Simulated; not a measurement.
Bi2Te3 (Bi2Te3 type, space group R-3m)

```yaml
crystal:
  lattice:
    - [2.15783, 1.24582, 9.87406]
    - [-2.15783, 1.24582, 9.87406]
    - [0.00000, -2.49164, 9.87406]
  atoms:
    - { symbol: Bi, position: [0.40072, 0.40072, 0.40072] }
    - { symbol: Bi, position: [0.59928, 0.59928, 0.59928] }
    - { symbol: Te, position: [0.00000, 0.00000, 0.00000] }
    - { symbol: Te, position: [0.20741, 0.20741, 0.20741] }
    - { symbol: Te, position: [0.79259, 0.79259, 0.79259] }
```

Scan: atom 1 (Bi, nearest neighbour Te at 3.036 Å; its periodic images, 4.32 Å or more away, move with it) is displaced along Cartesian [110], direction (0.707, 0.707, 0.000) in Cartesian axes, by s. The other atoms stay.

Calculation: PBEsol-D3(BJ) (plane waves to 420 eV, PAW, scalar-relativistic). k mesh 7×7×7 (Γ-centred), Fermi-Dirac smearing 0.05 eV. Energies are smeared free energies. Bi2Te3 was relaxed with its symmetry unable to fall. Spin-orbit coupling is left out, though Bi and Te are heavy. The PAW data are the program's earlier set. The zero of ΔE is the undisplaced structure.

```json
[
 {"s (Å)": "-0.610", "ΔE (meV/cell)": "777"},
 {"s (Å)": "-0.488", "ΔE (meV/cell)": "withheld"},
 {"s (Å)": "-0.366", "ΔE (meV/cell)": "245"},
 {"s (Å)": "-0.244", "ΔE (meV/cell)": "103"},
 {"s (Å)": "-0.122", "ΔE (meV/cell)": "25"},
 {"s (Å)": "0.000", "ΔE (meV/cell)": "0"},
 {"s (Å)": "0.122", "ΔE (meV/cell)": "23"},
 {"s (Å)": "0.244", "ΔE (meV/cell)": "93"},
 {"s (Å)": "0.366", "ΔE (meV/cell)": "212"},
 {"s (Å)": "0.488", "ΔE (meV/cell)": "388"},
 {"s (Å)": "0.610", "ΔE (meV/cell)": "631"}
]
```

**Question.** Fit a polynomial form (powers 2, 3, 4) to the given rows and predict ΔE at s = -0.488.

**Answer.** Least squares on the 10 given rows: ΔE = (1600)·s² + (-322.5)·s³ + (783.8)·s⁴, in meV/cell with s in Å; root-mean-square residual 0.4 meV/cell. At -0.488 the fit gives 463 meV/cell; the calculation gives 465 meV/cell, so the interpolation is off by -2 (-0.4 %). The quadratic term alone would give 381 meV/cell.

(A displaced cell: forces are minus the slopes of the energy, force constants its curvatures, and phonons follow from these.)
